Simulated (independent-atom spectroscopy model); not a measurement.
## Ion backscattering of V₅W₃O₂₀

Material: V₅W₃O₂₀, density 4.901 g/cm³ (from a DFT-relaxed cell). Simulated ion backscattering from a thin film (Rutherford cross sections with L'Ecuyer screening, mean atomic weights, no energy loss or resonances); ideal resolution, and atoms about as light as the ion give no peak.

Conditions: 2.3 MeV ⁴He ions, scattering angle 120°.

```
energy (keV)  assignment  relative intensity  kinematic factor  cross section (b/sr)
        1066           O                 7.3            0.4635                 0.104
        1816           V                16.2            0.7896                 0.912
        2155           W               100.0            0.9368                  9.41
```

Q: How do the shares of the listed intensity compare with the atomic fractions?

A: W: 81.0 % of the intensity, 10.7 % of the atoms; V: 13.1 % of the intensity, 17.9 % of the atoms; O: 5.9 % of the intensity, 71.4 % of the atoms. The Rutherford cross section grows roughly as Z².
